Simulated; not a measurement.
ScF₃:
```xyz
4
Lattice="4.0214 0.0000 0.0000 0.0000 4.0214 0.0000 0.0000 0.0000 4.0214" Properties=species:S:1:pos:R:3 pbc="T T T"
Sc     0.0000     0.0000     0.0000
F      0.0000     0.0000     2.0107
F      2.0107     0.0000     0.0000
F      0.0000     2.0107     0.0000
```

This is the PBEsol-relaxed structure.

Question: All from PBEsol in a plane-wave PAW code, unless another level is named. Give the electron effective mass, band 1 of 3 at the edge.

Answer: 25 along [100], 2.1 along [110], 1.6 along [111] (mₑ).

Question: Predict the smallest direct gap on the standard path.

Answer: 6.79 eV.

Question: Predict the HSE06 gap on the PBEsol cell.

Answer: 8.84 eV.

Question: What about the band gap?

Answer: 6.26 eV (indirect).

Question: What about the valence-band maximum?

Answer: at R.

Space group Pm-3m (ReO3 type). The workflow started from a Materials Project entry (that database holds measured and hypothetical structures alike); the Crystallography Open Database files this formula in space group No. 221, but the cells were not matched. Its standing as an ambient phase is unchecked. Symmetry was held in the PBEsol relaxation; its stability against distortions is not shown here. The run is not spin-polarised.

Potentials: the earlier of the program's two PAW sets. The files were generated under PBE; for other functionals the program regenerates the frozen cores, and for LDA and PBEsol the local potential too.
